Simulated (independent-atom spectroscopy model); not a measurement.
Model calculation of the specular X-ray reflectivity by Parratt recursion with Névot-Croce roughness and Henke factors; no beam divergence or background; θ is the grazing angle of incidence, not 2θ. Photon energy 17479.3 eV (λ = 0.7093 Å).

Question: A film of SrTiO₃ lies on SiC (density 3.21 g/cm³, roughness 0.7 nm). What thickness, density and surface roughness give this curve?

```
θ (°)  log₁₀ R
 0.06    -0.02
 0.07    -0.02
 0.08    -0.03
 0.09    -0.03
  0.1    -0.04
 0.11    -0.05
 0.12    -0.07
 0.13    -0.12
 0.14    -0.32
 0.15    -0.90
 0.16    -0.84
 0.17    -1.18
 0.18    -1.53
 0.19    -1.39
  0.2    -1.46
 0.21    -1.77
 0.22    -2.01
 0.23    -1.89
 0.24    -1.86
 0.25    -2.04
 0.26    -2.34
 0.27    -2.38
 0.28    -2.25
 0.29    -2.26
  0.3    -2.44
 0.31    -2.69
 0.32    -2.71
 0.33    -2.58
 0.34    -2.57
 0.35    -2.73
 0.36    -2.95
 0.37    -3.00
 0.38    -2.88
 0.39    -2.84
  0.4    -2.95
 0.41    -3.16
 0.42    -3.25
 0.43    -3.16
 0.44    -3.09
 0.45    -3.15
 0.46    -3.32
 0.47    -3.46
 0.48    -3.42
 0.49    -3.33
  0.5    -3.34
 0.51    -3.46
 0.52    -3.61
 0.53    -3.64
 0.54    -3.56
 0.55    -3.52
 0.56    -3.59
 0.57    -3.73
 0.58    -3.82
 0.59    -3.77
  0.6    -3.71
 0.61    -3.73
 0.62    -3.84
 0.63    -3.95
 0.64    -3.96
 0.65    -3.90
```

Answer: The curve was made with thickness 36.2 nm, density 4.68 g/cm³ and roughness 0.16 nm. In a fit the fringe spacing fixes the thickness, the fringe contrast, and the critical angle where the film's is the higher one, the density, and the decay at high angle the roughness. Three successive clear minima on this grid, from 0.53° to 0.64°, give λ/(2Δsin θ) ≈ 37 nm without a refraction correction.
